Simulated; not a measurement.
KMgF₃:
```
KMgF3
1.0
    3.90848     0.00000     0.00000
    0.00000     3.90848     0.00000
    0.00000     0.00000     3.90848
K Mg F
1 1 3
Direct
  0.50000   0.50000   0.50000
  0.00000   0.00000   0.00000
  0.50000   0.00000   0.00000
  0.00000   0.50000   0.00000
  0.00000   0.00000   0.50000
```

Cartesian axes are those of the cell as given.

**Question.** Give the high-frequency dielectric tensor and the Born effective charge tensors of the independent atoms from DFPT, LDA (plane waves, PAW).

**Answer.** 
ε∞:
```
2.16  0.00  0.00
0.00  2.16  0.00
0.00  0.00  2.16
```
Z* of atom 1 (K), rows: field, columns: displacement, in e:
```
1.19  0.00  0.00
0.00  1.19  0.00
0.00  0.00  1.19
```
Z* of atom 2 (Mg), rows: field, columns: displacement, in e:
```
1.99  0.00  0.00
0.00  1.99  0.00
0.00  0.00  1.99
```
Z* of atom 3 (F), rows: field, columns: displacement, in e:
```
-1.25   0.00   0.00
 0.00  -0.97   0.00
 0.00   0.00  -0.97
```

Space group Pm-3m (cubic perovskite). The LDA relaxation kept the symmetry of its start; phonons on a q-mesh show no instability.

Potentials: the later of the program's two PAW sets.
